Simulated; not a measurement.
According to DFT-PBE with PAW potentials, GaRu₃C in the anti-perovskite structure (Pm-3m) relaxes to a = 4.020 Å. Ga has 12 nearest neighbours from 2.84 Å (cuboctahedral); C has 6 nearest neighbours from 2.01 Å (octahedral). Against the elements it lies at 0.072 eV/atom, with no fitted shifts.

Electronic character: metallic (no gap). Gap from PBE with spin–orbit coupling: none (metallic).

An equation-of-state fit gives a bulk modulus of 249 GPa.

The start of the workflow was typed in or built on a structure type; neither database checked (COD, Materials Project) lists it. Its standing as an ambient phase is unchecked. The cell was relaxed with PBE under the symmetry of its start; whether a distortion lowers the energy is not shown. No spin polarisation was allowed. The references are the lowest solids computed at this level, not always the standard phases. Spin–orbit coupling is left out wherever it is not named.

Potentials: the earlier of the program's two PAW sets.
